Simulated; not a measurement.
Is this GaSb4 stable against decomposition?

The calculation used an electronic-structure code, DFT PBE, scalar-relativistic, plane waves, PAW. Settings: cutoff 420 eV, Γ-centred meshes spaced at most about 0.3 Å⁻¹, and about 0.25 Å⁻¹ or finer for metals (2π included), Gaussian smearing. No spin polarisation.

The zero of energy is the elements' standard structures at the same level; no fitted shifts are applied.

These are static total energies at zero pressure. Spin–orbit coupling, which can matter for Sb, is left out.

The competitors are the elements and 3 reference phases of this chemical system (from databases or known types: Ga3Sb, GaSb, GaSb3), relaxed at the same level; other known phases may be missing.

The candidate was reached from: SnI4 type (P-43m).

```
CELL_PARAMETERS angstrom
5.33775 0.00000 0.00000
0.00000 5.33775 0.00000
0.00000 0.00000 5.33775
ATOMIC_POSITIONS crystal
Ga 0.00000 0.00000 0.00000
Sb 0.29502 0.29502 0.29502
Sb 0.70498 0.70498 0.29502
Sb 0.29502 0.70498 0.70498
Sb 0.70498 0.29502 0.70498
```

Question: Into what would it decompose?

Answer: Its formation energy is 0.415 eV/atom. The lowest competing mixture at this composition is this:

```json
{"phase": "Sb", "space group": "-", "source": "element", "share of atoms": "0.6000", "ΔE_f (eV/atom)": "-0.0015"}
{"phase": "GaSb", "space group": "F-43m (No. 216)", "source": "COD", "share of atoms": "0.4000", "ΔE_f (eV/atom)": "-0.166"}
```

The lowest database cell of Sb (-0.0015) lies slightly below the reference, hence the non-zero entry.

The mixture lies at -0.067 eV/atom, and the candidate lies 0.48 eV/atom above it. The candidate matches no cell in the subsets of the Crystallography Open Database and the Materials Project at hand. The margin is far too high for a likely synthesis.
